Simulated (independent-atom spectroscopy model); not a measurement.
## Electron backscattering and penetration of RbH₃O₂

Material: RbH₃O₂, density 2.936 g/cm³ (from a DFT-relaxed cell). Monte Carlo simulation with 6000 electron tracks, free-atom Dirac elastic cross sections and the Joy-Luo stopping power; no straggling, secondaries or channelling.

Beam tilt 60° from the normal.

```
beam (keV)  backscatter coefficient  mean exit energy / beam energy  depth holding 99 % of tracks (nm)  median deposition depth (nm)  radius holding 90 % of exits (nm)
         2                     0.41                            0.69                                 65                            16                                 45
         3                     0.43                            0.70                                120                            30                                 84
        10                     0.46                            0.75                                840                           220                                560
```

Run: 0.33 s of CPU time on 1 thread of Intel(R) Xeon(R) Processor @ 2.60GHz (shared host), peak memory 0.87 GiB.
